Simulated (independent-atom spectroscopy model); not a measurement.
X-ray reflectivity of Be / La / CoSi₂ / Zr / GaN

Calculated: specular X-ray reflectivity by Parratt recursion with Névot-Croce roughness and Henke factors; no beam divergence or background; θ is the grazing angle of incidence, not 2θ. Photon energy 17479.3 eV; layers from the top.

```tsv
layer	density (g/cm³)	thickness (nm)	roughness of its top (nm)
Be	1.8	25.7	0.23
La	5.89	1.9	0.13
CoSi₂	4.32	24.7	0.63
Zr	6.3	2.53	0.84
GaN	6.15	substrate	0.57
```

(θ (°), log₁₀ R): (0.060, 0.00), (0.070, 0.00), (0.080, 0.00), (0.090, 0.00), (0.100, -0.03), (0.110, -0.05), (0.120, -0.04), (0.130, -0.06), (0.140, -0.25), (0.150, -0.51), (0.160, -0.48), (0.170, -1.27), (0.180, -1.79), (0.190, -1.24), (0.200, -1.42), (0.210, -2.01), (0.220, -2.61), (0.230, -2.92), (0.240, -2.27), (0.250, -1.90), (0.260, -1.91), (0.270, -2.25), (0.280, -2.93), (0.290, -3.67), (0.300, -3.31), (0.310, -2.70), (0.320, -2.42), (0.330, -2.41), (0.340, -2.63), (0.350, -3.00), (0.360, -3.41), (0.370, -3.58), (0.380, -3.23), (0.390, -2.92), (0.400, -2.83), (0.410, -2.90), (0.420, -3.08), (0.430, -3.37), (0.440, -3.72), (0.450, -3.75), (0.460, -3.45), (0.470, -3.24), (0.480, -3.17), (0.490, -3.22), (0.500, -3.41), (0.510, -3.74), (0.520, -4.11), (0.530, -4.01), (0.540, -3.71), (0.550, -3.50), (0.560, -3.42), (0.570, -3.51), (0.580, -3.76), (0.590, -4.17), (0.600, -4.49), (0.610, -4.24), (0.620, -3.90), (0.630, -3.70), (0.640, -3.67), (0.650, -3.82)

The reflectivity stays below one half from 0.15° on. Away from its ends the grid shows 8 minima deeper than 0.02 in log₁₀ R, and log₁₀ R is -3.8 at 0.65°. Above the critical angle this step would barely resolve the fastest fringes.
